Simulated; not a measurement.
MgO in space group P-6m2 (No. 187; Mg on 1a, O on 1f) under volume change, the unnamed program at the HSE06 level (PAW), shape and atoms relaxed at each volume.

```csv
V (Å³/atom),E − E(relaxed) (meV/atom),P (GPa),gap on the k-mesh (eV)
8.761,43.9,17.57,5.84
9.050,18.5,10.80,5.52
9.338,4.4,4.99,5.22
9.627,0.0,-0.01,4.94
9.916,[?],[?],[?]
10.205,[?],[?],[?]
10.494,32.4,-11.15,4.20
```

Task: Fill in the missing entries.

Result: 
- 9.916, E − E(relaxed) (meV/atom): 4.0
- 9.916, P (GPa): -4.28
- 9.916, gap on the k-mesh (eV): 4.68
- 10.205, E − E(relaxed) (meV/atom): 15.1
- 10.205, P (GPa): -7.98
- 10.205, gap on the k-mesh (eV): 4.43

Task: What does a third-order Birch–Murnaghan fit give for V₀, B₀ and B′?

Result: V₀ = 9.63 Å³/atom, B₀ = 154 GPa, B′ = 4.1.

Task: How does the gap respond to pressure near equilibrium?

Result: dE_g/d ln V ≈ -9.1 eV, so dE_g/dP = −(dE_g/d ln V)/B₀ ≈ 59 meV/GPa (for the gap sampled on this mesh).

The cell is a constructed one: a structure type filled with these elements; the Crystallography Open Database copy checked does not list it. It is not the phase usual at ambient conditions (space group No. 225). The cell was relaxed with HSE06 under the symmetry of its start; its stability against distortions is not shown here.

Potentials: the later of the program's two PAW sets.
